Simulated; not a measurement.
**AcSi2 (MoSi2-type structure)**

Level of theory: DFT, PBE, scalar-relativistic, no spin polarisation; plane waves to 600 eV with PAW datasets, Γ-centred 10×10×10 mesh, 0.05 eV Gaussian smearing. The datasets are the program's generated set soft_2.

```xyz
3
Lattice="-2.2554 2.2554 4.2348 2.2554 -2.2554 4.2348 2.2554 2.2554 -4.2348" Properties=species:S:1:pos:R:3 pbc="T T T"
Ac    0.0000    0.0000    0.0000
Si    0.0000    0.0000    3.1234
Si    0.0000    0.0000    5.3462
```

The start was a prototype's sites filled with these elements, not a measured cell.

The run above is the reference. The same cell was run again with other input settings; several of them aren't fit for production, so the rows show the settings' effect and aren't properties of the material.

```tsv
keys changed	outcome	ΔE (meV/atom)	P (GPa)	gap on the mesh (eV)	cell moment (μB)	largest force component (eV/Å)	SCF iterations	rough core-seconds	new warnings
none (reference)	converged	0.0	0.0	metal	–	0.008	–	–	–
scf.occupations.width: 0.05 → null; scf.occupations.method: "gaussian" → "tetrahedron"; basis.ecutrho_ratio: 5 → 9	converged	-0.5	0.0	metal	–	0.017	7	13	band table not solved further; tetrahedron derivatives may miss energy slope
scf.occupations.width: 0.05 → null; scf.occupations.method: "gaussian" → "tetrahedron"; basis.xc_grid: 2	converged	-0.5	0.0	metal	–	0.017	7	12	band table not solved further; tetrahedron derivatives may miss energy slope
kpoints.mp_grid.grid: [10, 10, 10] → [8, 8, 8]	converged	-3.2	-0.1	metal	–	0.025	7	7	–
basis.ecutwfc: 600 → "550 eV"	converged	0.1	0.0	metal	–	0.008	7	10	cutoff below recommended
scf.mixing.preconditioner: "kerker_dos"	converged	0.0	0.0	metal	–	0.008	7	12	–
```

These changes also left energy (to 0.1 meV/atom), pressure, gap, moment and forces as in the reference: scf.mixing.algorithm: "msr1"; scf.mixing.beta: 0.5 | basis.ecutrho_ratio: 5 → 6; scf.mixing.preconditioner: "resta"; scf.algorithm: "direct_min".

ΔE is the energy with the smearing extrapolated to zero. It is left out where the change alters the Hamiltonian or the spin treatment. The varied runs start from atomic densities (corrected by the program's trained start where that serves), with the default search for lower states unless a row changes it.

Q: What happens with these changes: scf.mixing.preconditioner: "kerker"; scf.occupations.method: "gaussian" → "fermi_dirac"; scf.occupations.width: 0.05 → 0.3?

A: outcome converged, ΔE (meV/atom) 6.8, P (GPa) 0.0, gap on the mesh (eV) metal, largest force component (eV/Å) 0.110, SCF iterations 7, rough core-seconds 13.

Q: What happens with these changes: scf.occupations.width: 0.05 → null; scf.occupations.method: "gaussian" → "tetrahedron"?

A: outcome converged, ΔE (meV/atom) -0.5, P (GPa) 0.0, gap on the mesh (eV) metal, largest force component (eV/Å) 0.017, SCF iterations 7, rough core-seconds 14, new warnings band table not solved further; tetrahedron derivatives may miss energy slope.

Changing scf.mixing.preconditioner only steers the path to self-consistency, so the energy stays within 0.5 meV/atom.

Of the reference: For elements this heavy, spin–orbit coupling would shift levels and gaps; it isn't included here. The cell is a metal with an odd number of electrons, and spin polarisation wasn't tried.

Hardware for the timed runs behind this: 2 threads of Arm Neoverse V2. The hosts were shared, and the program was a development build.
